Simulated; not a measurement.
Trial structures of Li4NCl

Li4NCl was placed in 5 structures, taken from a database of computed structures, borrowed from other compounds or built from prototypes, and relaxed with PBEsol and then r2SCAN+rVV10 in a PAW code, symmetry kept. Energies are static, from a final single point; gaps are the least over its mesh and special points. Computed values for non-magnetic cells; some structures come from databases, others from prototypes and may be hypothetical.

```csv
start,ends in,volume (Å³/atom),"energy, r2SCAN+rVV10 (meV/atom)","gap, r2SCAN+rVV10 (eV)",shaken (PBEsol)
Be4AlNi type (No. 216),F-43m,12.26,1382,metal,falls 1125 meV
Ta4CoNi type (No. 97),I4/mmm,12.85,478,metal,falls 395 meV
Mg4SiGe type (No. 123),P4/mmm,11.77,17,1.76,returns (12 atoms)
Si4MoW type (No. 123),P4/mmm,11.89,506,0.15,falls 419 meV
database cell R-3m (6 atoms),R-3m,12.32,0,2.20,returns (12 atoms)
```
Energies count from the lowest cell; the last column tells what a randomly displaced small cell does when relaxed without symmetry, which tests only the distortions that fit it.

Of the symmetric cells the lowest is the one started from database cell R-3m (6 atoms), which ends in R-3m (No. 166), 17 meV an atom below the next (Mg4SiGe type (No. 123)). Other structures, not tried here, could lie lower.

The falls are PBEsol's, in meV an atom on the shaken cell's own mesh; a cell that falls isn't a minimum, and its place in the table may change once it distorts.

The cells in order of energy (the first three):
- database cell R-3m (6 atoms): R-3m, 12.32 Å³ an atom. Li is surrounded by 1 N at 1.90 Å and 3 Cl at 2.49 Å; Li is surrounded by 3 N at 2.10 Å and 3 Li at 2.13 Å; N is surrounded by 8 Li at 1.90–2.10 Å; Cl is surrounded by 6 Li at 2.49 Å.
- Mg4SiGe type (No. 123): P4/mmm, 11.77 Å³ an atom. Li has 2 N at 2.07 Å and 1 Li at 2.13 Å and 2 Cl at 2.49 Å; N has 8 Li at 2.07 Å; Cl has 8 Li at 2.49 Å.
- Ta4CoNi type (No. 97): I4/mmm, 12.85 Å³ an atom. Li has 2 Cl at 2.34 Å and 2 N at 2.34 Å; N has 8 Li at 2.34 Å; Cl has 8 Li at 2.34 Å.

The lowest symmetric cell:
```xyz
6
Lattice="1.8069 1.0432 6.5361 -1.8069 1.0432 6.5361 0.0000 -2.0864 6.5361" Properties=species:S:1:pos:R:3 pbc="T T T"
Li    0.0000    0.0000   17.7081
Li    0.0000    0.0000    1.9003
Li    0.0000    0.0000   12.8477
Li    0.0000    0.0000    6.7607
N     0.0000    0.0000    0.0000
Cl    0.0000    0.0000    9.8042
```

Wall time of the runs: r2SCAN+rVV10 single point (5 runs, 6 atoms), 6.4 to 11 s each on 2 threads; PBEsol relaxation (10 runs, 6 to 12 atoms), 3.7 s to 2.3 min each on 2 threads, plus one NVIDIA H100 GPU for 5 of the runs; r2SCAN+rVV10 relaxation (5 runs, 6 atoms), 13 to 26 s each on 2 threads. They ran on 2 threads of AMD EPYC 7R13 (Zen 3), plus one NVIDIA H100 GPU for 5 of the runs. Each time covers all that its run computed. The hosts were shared, so the times are rough. The program was a development build.
